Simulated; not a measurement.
An input:

Input:
```yaml
crystal:
  lattice:
    - [5.8070512807, 1.8565306525, 0.0]
    - [-5.8070512807, 1.8565306525, 0.0]
    - [-0.7972298164, 0.0, 4.805874362]
  atoms:
    - { symbol: Co, position: [0.0, 0.0, 0.0] }
    - { symbol: Co, position: [0.0, 0.0, 0.5] }
    - { symbol: Co, position: [0.8046019227, 0.1953980773, 0.6746365833] }
    - { symbol: Co, position: [0.1953980773, 0.8046019227, 0.3253634167] }
    - { symbol: Ge, position: [0.816252661, 0.183747339, 0.1817539194] }
    - { symbol: Ge, position: [0.183747339, 0.816252661, 0.8182460806] }
    - { symbol: Ge, position: [0.5695208444, 0.4304791556, 0.2817381619] }
    - { symbol: Ge, position: [0.4304791556, 0.5695208444, 0.7182618381] }
kpoints:
  mp_grid: { grid: [12, 12, 9] }
hamiltonian:
  xc: r2scan
  pseudopotentials: { paw: { folder: ./paw }, kind: paw }
scf:
  occupations: { method: gaussian, width: 0.05 }
relax:
  f_tol: 0.01
  max_steps: 60
  cell: { stress_tol: 0.015 }
output: { eigenvalues: true }
```

Problem. How many symmetry operations and irreducible k-points will the run report?

Solution. 4 operations, 355 of 1296 k-points.

Problem. With a cutoff of 500 eV, how many plane waves at Γ?

Solution. 2611.

It took about 50 core-minutes (a rough figure) on shared server cores.

Space group C2/m. The first step of the workflow began from a Materials Project structure, measured or hypothetical; the Crystallography Open Database copy checked does not list it. Its standing as an ambient phase is unchecked. The r²SCAN relaxation kept the symmetry of its start; its stability against distortions is not shown here. The run is not spin-polarised.

Potentials: the earlier of the program's two PAW sets. The files were generated under PBE; for other functionals the program regenerates the frozen cores, and for LDA and PBEsol the local potential too.

The program is a plane-wave DFT code.
